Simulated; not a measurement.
An input for a plane-wave PAW code:

```yaml
crystal:
  lattice:
    - [1.6033313965, -6.5034356451, 0.0]
    - [1.6033313965, 6.5034356451, 0.0]
    - [0.0, 0.0, 4.8589856255]
  atoms:
    - { symbol: Pa, position: [0.8080107901, 0.1919892099, 0.25], spin: 0.05 }
    - { symbol: Pa, position: [0.1919892099, 0.8080107901, 0.75], spin: 0.05 }
    - { symbol: In, position: [0.5624758781, 0.4375241219, 0.25] }
    - { symbol: In, position: [0.4375241219, 0.5624758781, 0.75] }
basis:
  ecutwfc: 420
  ecutrho_ratio: 4
kpoints:
  mp_grid: { grid: [6, 6, 4] }
hamiltonian:
  xc: pbe
scf:
  occupations: { method: gaussian, width: 0.05 }
output:
  forces: true
  stress: true
  eigenvalues: true
  populations: true
magnetization:
  spin_polarized: true
relax:
  f_tol: 0.04
  max_steps: 40
  cell: { stress_tol: 0.4, fix: [volume] }
```

The start was a prototype's sites filled with these elements, not a measured cell.

Q: Before reading the output: what should come out?

A: Energy lowered by 0.7 meV/atom, pressure 0.0 GPa, gap on the mesh zero (metallic), no spin moment left (PBE, scalar-relativistic).

The output:

```
band count auto-derived: 44 (N_el = 52.0; filled up to band 26; 32 by the electrons, moments and atoms)
Pseudopotentials: kind: paw
Pseudopotential: Pa, paw, valence charge 13, recommended cutoff 420 eV (normal), Pa.paw
Pseudopotential: In, paw, valence charge 13, recommended cutoff 420 eV (normal), In.paw
Crystal: 4 atoms, lattice volume = 101.331 Å³
Basis set: ecut = 420 eV, 1981 PW (Γ), FFT grids on a1+a2, a2, a3, exchange–correlation on 48×90×72 points (8 copies of the dense FFT grid, shifted against one another)
Bands: 44, of which v1, the nominal top of the filled ones, is band 26 counted from 1 (25 counted from 0)
Symmetry: 8 space group operations
Space group: Cmcm (ITA 63), of the structure as read, at distance tolerance 4.7e-5 Å
Magnetic group: BNS 63.457 (UNI 555), of the structure as read, at distance tolerance 4.7e-5 Å
k-points: 39 of 144
Initial density: superposition of atomic densities (chi_scale 0.1, normalization cell)
Starting moments: Σ|m| = 0.1 μB on 2 of 4 sites
Initial wavefunctions: pseudopotential atomic-orbital guess
Functional: x = pbe(κ = 0.804, μ = 0.21951), c = pbe(β = 0.06672)
```

```
SCF iter   1: F=—  HF=-38493.594000 eV  |F-HF|=—  |Δ(HF+E_count)|=         —  Δρ=5.29e-2 (↑5.29e-2 ↓3.65e-2)  dr2=1.03e1  dr2_m=1.39e0  M=0.400 μB ∫|m|=0.429 μB  β_m=0.30  ethr=3.10e-3  ⟨swp⟩=5.8  Hψ=13394  notcnv=0  defer=40
Mixer restart at iter 1: flushing history
SCF iter   2: F=—  HF=-38492.502350 eV  |F-HF|=—  |Δ(HF+E_count)|=    1.09e0  Δρ=3.78e-2 (↑3.78e-2 ↓2.65e-2)  dr2=5.90e0  dr2_m=6.97e-1  M=0.364 μB ∫|m|=0.383 μB  β_m=0.65  ethr=3.10e-3  ⟨swp⟩=2.0  Hψ=4545  notcnv=0  defer=894
SCF iter   3: F=—  HF=-38491.230938 eV  |F-HF|=—  |Δ(HF+E_count)|=    1.27e0  Δρ=3.38e-3 (↑3.38e-3 ↓3.35e-3)  dr2=1.02e-1  dr2_m=1.33e-4  M=0.217 μB ∫|m|=0.222 μB  β_m=0.78  ethr=3.10e-3  ⟨swp⟩=2.5  Hψ=5827  notcnv=0  defer=894
SCF iter   4: F=—  HF=-38491.234568 eV  |F-HF|=—  |Δ(HF+E_count)|=   3.63e-3  Δρ=1.52e-3 (↑1.43e-3 ↓1.52e-3)  dr2=1.93e-2  dr2_m=5.60e-5  M=0.173 μB ∫|m|=0.175 μB  β_m=0.89  ethr=1.96e-4  ⟨swp⟩=2.4  Hψ=4650  notcnv=0  defer=873
SCF iter   5: F=—  HF=-38491.240932 eV  |F-HF|=—  |Δ(HF+E_count)|=   6.36e-3  Δρ=6.72e-4 (↑5.75e-4 ↓6.72e-4)  dr2=2.14e-3  dr2_m=2.62e-5  M=0.138 μB ∫|m|=0.140 μB  β_m=0.95  ethr=3.72e-5  ⟨swp⟩=2.1  Hψ=4581  notcnv=0  defer=873
SCF iter   6: F=—  HF=-38491.241917 eV  |F-HF|=—  |Δ(HF+E_count)|=   9.85e-4  Δρ=3.01e-4 (↑3.01e-4 ↓2.94e-4)  dr2=3.86e-5  dr2_m=7.07e-5  M=0.102 μB ∫|m|=0.104 μB  β_m=0.97  ethr=4.12e-6  ⟨swp⟩=2.0  Hψ=5991  notcnv=0  defer=873
SCF iter   7: F=—  HF=-38491.241969 eV  |F-HF|=—  |Δ(HF+E_count)|=   5.25e-5  Δρ=1.81e-4 (↑1.78e-4 ↓1.81e-4)  dr2=5.21e-6  dr2_m=2.83e-5  M=0.082 μB ∫|m|=0.083 μB  β_m=0.99  ethr=7.42e-8  ⟨swp⟩=2.0  Hψ=5437  notcnv=0  defer=873
SCF iter   8: F=—  HF=-38491.242014 eV  |F-HF|=—  |Δ(HF+E_count)|=   4.50e-5  Δρ=1.32e-4 (↑1.32e-4 ↓1.21e-4)  dr2=2.01e-6  dr2_m=1.45e-5  M=0.056 μB ∫|m|=0.057 μB  β_m=0.99  ethr=1.00e-8  ⟨swp⟩=2.0  Hψ=5492  notcnv=0  defer=873
SCF iter   9: F=—  HF=-38491.242046 eV  |F-HF|=—  |Δ(HF+E_count)|=   3.20e-5  Δρ=5.62e-5 (↑4.17e-5 ↓5.62e-5)  dr2=1.79e-6  dr2_m=1.80e-6  M=0.020 μB ∫|m|=0.021 μB  β_m=1.00  ethr=3.86e-9  ⟨swp⟩=3.5  Hψ=6928  notcnv=0  defer=873
...
SCF 1 converged in 13 iterations: F = -38491.242053 eV  dr2 = 1.51e-9
SCF 2 converged in 7 iterations: F = -38491.242147 eV  dr2 = 5.97e-8
SCF 3 converged in 6 iterations: F = -38491.244875 eV  dr2 = 1.03e-7
...
SCF iter   2: F=—  HF=-38491.244865 eV  |F-HF|=—  |Δ(HF+E_count)|=   4.47e-7  Δρ=7.54e-7 (↑7.54e-7 ↓7.42e-7)  dr2=1.29e-9  dr2_m=2.56e-12  M= 0.000 μB ∫|m|=0.000 μB  β_m=0.65  ethr=1.14e-11  ⟨swp⟩=2.2  Hψ=5546  notcnv=0
SCF iter   3: F=—  HF=-38491.244865 eV  |F-HF|=—  |Δ(HF+E_count)|=   3.72e-9  Δρ=2.86e-7 (↑2.86e-7 ↓2.68e-7)  dr2=4.21e-10  dr2_m=9.35e-13  M= 0.000 μB ∫|m|=0.000 μB  β_m=0.81  ethr=2.48e-12  ⟨swp⟩=2.0  Hψ=5480  notcnv=0
SCF iter   4: F=-38491.244865 eV  HF=-38491.244865 eV  |F-HF|=1.39e-9  |Δ(HF+E_count)|=   1.49e-9  Δρ=5.56e-7 (↑5.56e-7 ↓5.40e-7)  dr2=1.74e-9  dr2_m=2.44e-13  M= 0.000 μB ∫|m|=0.000 μB  ethr=1.00e-12  ⟨swp⟩=1.7  Hψ=9698  notcnv=0
SCF 4 converged in 4 iterations: F = -38491.244865 eV  dr2 = 1.74e-9
```

```
SCF converged after 4 iterations
Magnetization:  0.0000 μB (26.0000 up, 26.0000 down)
Absolute magnetization: 0.0000 μB (∫|ρ↑−ρ↓|, with the PAW one-centre terms)
Per-site moments (μB) at R_I (Å): [(0.00000, 1.32144), (0.00000, 1.32144), (0.00000, 1.20127), (0.00000, 1.20127)]
Free energy (F): -38491.244865 eV
E sigma→0 (E₀):  -38491.240506 eV
Entropy (-TS):   -0.008719 eV (-2.180 meV/atom)
Fermi energy:    15.390753 eV
--- Forces (eV/Å), atoms counted from 1 ---
  atom   1  Pa     0.00000000    -0.01108094     0.00000000
  atom   2  Pa     0.00000000     0.01108094     0.00000000
  atom   3  In     0.00000000    -0.00640001     0.00000000
  atom   4  In     0.00000000     0.00640001     0.00000000
--- Stress (GPa, compression-positive) ---
        0.058454       0.000000       0.000000
        0.000000      -0.079313       0.000000
        0.000000       0.000000       0.134019
  P = ⅓ Tr σ = 0.0377 GPa (0.377 kbar)
--- Relaxed structure (3 steps of the walk, 3 accepted, 1 SCFs on fresh bases) ---
  F+E_penalty+E_count = -38491.24486509 eV   max|allowed force component| = 1.108e-2 eV/Å   (the final SCF, on the basis selected at the relaxed cell)
  cell:  # Å, volume = 101.3309 Å³
    - [1.60175, -6.49755, 0.00000]
    - [1.60175, 6.49755, 0.00000]
    - [0.00000, 0.00000, 4.86819]
  atoms:
    - { symbol: Pa, position: [0.80909, 0.19091, 0.25] }
    - { symbol: Pa, position: [0.19091, 0.80909, 0.75] }
    - { symbol: In, position: [0.56151, 0.43849, 0.25] }
    - { symbol: In, position: [0.43849, 0.56151, 0.75] }
--- Löwdin populations: 4 sites ---
  site symbol       q [e]    m [muB]
     0     Pa     13.1448     0.0000
     1     Pa     13.1448     0.0000
     2     In     12.8212     0.0000
     3     In     12.8212     0.0000
```

No spin–orbit coupling, a notable omission for heavy elements. The starting moments died out; a magnetic state reached from other starts isn't excluded. The k-mesh is coarse, so small energy differences aren't converged.

Timing: of two timed runs behind this (inputs of 4 atoms), the shorter took 50 s of wall time and the longer 1.9 min, on 2 threads (processor not recorded). Of these: PBE fixed-volume relaxation, 50 s. The program was a development build.
